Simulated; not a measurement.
PtSe₂ at a changed volume — quadrupolar parameters

The cell is a structure deposited in the COD, relaxed with PBE at fixed cell and then changed (volume scaled by 0.94, ions relaxed).

```
CELL_PARAMETERS angstrom
3.65170 0.00000 0.00000
-1.82585 3.16247 0.00000
0.00000 0.00000 4.92859
ATOMIC_POSITIONS crystal
Pt 0.00000 0.00000 0.00000
Se 0.33333 0.66667 0.27197
Se 0.66667 0.33333 0.72803
```

Sites (sets of like atoms) are named by element and the number of their first atom in this list.

Computed with an electronic-structure code: DFT, PBE, plane waves and PAW, scalar-relativistic, 420 eV cutoff, Γ-centred 14×14×9 k-points, Fermi–Dirac smearing 0.05 eV.

V_zz is the principal component of the electric field gradient with the largest magnitude, η = (V_xx − V_yy)/V_zz and C_Q = eQV_zz/h. Directions are in the Cartesian axes of the cell vectors above, for the atom listed; none is given where the gradient is under 0.02 or η is above 0.95.

```csv
site,first atom,first shell,V_zz (10²¹ V/m²),η,"direction of V_zz (x, y, z)"
Pt,1,6 Se at 2.50 Å,10.15,0.00,0.00 0.00 1.00
Se,2,3 Pt at 2.50 Å; also 3 Se at 3.08 Å,-0.52,0.00,0.00 0.00 1.00
```

An axis of threefold or higher order runs through Pt and Se, so V_zz lies along it and η is zero.

The run finds no gap above 0.1 eV (a metal, or nearly one), so the gradients can move by 10 % or more with the k-mesh. Spin–orbit coupling is left out, which by the program's warning shifts gradients at and beside heavy atoms such as Pt by some per cent, and by up to a factor of two. At this changed cell the PBE pressure is 10 GPa.

Run time: the run behind this (3 atoms in its input) needed 30 s of wall time on one thread of Intel Xeon Platinum 8488C (Sapphire Rapids), with a peak memory of 0.64 GiB. Command: `dft run input.yaml --threads 1 --pin off --max-ram 3072MiB --backend cpu --events-out ev --progress --plain --runs-dir out`. The host was shared with other jobs. The program was a development build.
